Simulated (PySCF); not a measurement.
A molecule has these computed properties, at a geometry that is not an energy minimum:

| Item | Result |
|---|---|
| highest occupied level (PBE/def2-TZVP, PySCF; gas phase, geometry B3LYP-D3(BJ)/def2-SVP) | -4.56 eV |
| orbital gap (PBE/def2-TZVP, PySCF; gas phase, geometry B3LYP-D3(BJ)/def2-SVP) | 4.66 eV |
| dipole moment (M06-2X/def2-TZVP, PySCF; gas phase, geometry B3LYP-D3(BJ)/def2-SVP) | 1.02 D |
| highest occupied level (M06-2X/def2-TZVP, PySCF; gas phase, geometry B3LYP-D3(BJ)/def2-SVP) | -7.24 eV |
| dipole moment (PBE/def2-TZVP, PySCF; gas phase, geometry B3LYP-D3(BJ)/def2-SVP) | 0.87 D |
| mean static polarisability (PBE/def2-TZVP, PySCF; gas phase, geometry B3LYP-D3(BJ)/def2-SVP) | 41.4 bohr³ |
| mean static polarisability (M06-2X/def2-TZVP, PySCF; gas phase, geometry B3LYP-D3(BJ)/def2-SVP) | 39.5 bohr³ |
| orbital gap (M06-2X/def2-TZVP, PySCF; gas phase, geometry B3LYP-D3(BJ)/def2-SVP) | 9.30 eV |

Question: To which candidate do these values belong?
(A) C3H3FO2 (SMILES FC1=COCO1)
(B) F3OSi (SMILES [O][Si](F)(F)F, multiplicity 2)
(C) H5BClNO2 (SMILES N.OB(O)Cl)
(D) C2H7BO3 (SMILES COB(O)CO)

Answer: A, C3H3FO2 (SMILES FC1=COCO1). The others differ: F3OSi (SMILES [O][Si](F)(F)F, multiplicity 2) has dipole moment 0.18 D (PBE/def2-TZVP, PySCF) and mean static polarisability 26.1 bohr³ (PBE/def2-TZVP, PySCF); H5BClNO2 (SMILES N.OB(O)Cl) has highest occupied level -6.20 eV (PBE/def2-TZVP, PySCF; gas phase, geometry PBE0-D3(BJ)/def2-SVP) and orbital gap 5.47 eV (PBE/def2-TZVP, PySCF; gas phase, geometry PBE0-D3(BJ)/def2-SVP); C2H7BO3 (SMILES COB(O)CO) has highest occupied level -6.18 eV (PBE/def2-TZVP, PySCF) and orbital gap 5.83 eV (PBE/def2-TZVP, PySCF).
